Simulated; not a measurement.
Crystals of one structure type (fcc (Cu type)), relaxed and computed with PBEsol in a plane-wave PAW code.

```csv
crystal,a (Å)
Li,4.322
Al,4.014
Ca,5.455
Cu,3.563
Sr,5.919
Rh,3.780
Au,4.082
Pb,4.935
```

Not the usual ambient phase: Li, fcc (Cu type). All cells were relaxed under the symmetry of their starts (and spin orders); stability against distortions was not tested throughout. Named crystals with no word on spin ran without spin polarisation. Spin–orbit coupling is left out wherever it is not named.

Potentials: the earlier of the program's two PAW sets. The files were generated under PBE; for other functionals the program regenerates the frozen cores, and for LDA and PBEsol the local potential too.
